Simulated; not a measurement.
In DFT-r²SCAN with PAW potentials, W₂C in the trigonal phase (P-3m1; C on 1a, W on 2d) relaxes to a = 3.049 Å, c = 4.654 Å. C has 6 nearest neighbours from 2.12 Å (octahedral). Against the elements it lies at 0.060 eV/atom, with no fitted shifts.

Electronic character: metallic (no gap). Gap from r²SCAN with spin–orbit coupling: none (metallic).

The bulk modulus is 327 GPa. The relaxed-ion elastic constants in GPa are C11 = 531, C12 = 163, C13 = 263, C14 = -28.4, C33 = 557, C44 = 169. The elastic constants imply a Debye temperature near 445 K. The highest mode at Γ lies at 627 cm^-1. Bader charges are C -1.68, W +0.84 e.

The cell was relaxed with r²SCAN under the symmetry of its start; of distortions, only those at the zone centre were tested. The run is not spin-polarised. As this level gives no gap, shear constants depend on the k-mesh and smearing (Fermi–Dirac, 0.1 eV here). As this level gives no gap, phonon frequencies hold no LO–TO term and depend on the k-mesh and smearing (Fermi–Dirac, 0.1 eV here). The references are the lowest solids computed at this level, not always the standard phases. Spin–orbit coupling is left out wherever it is not named.

Potentials: the later of the program's two PAW sets.
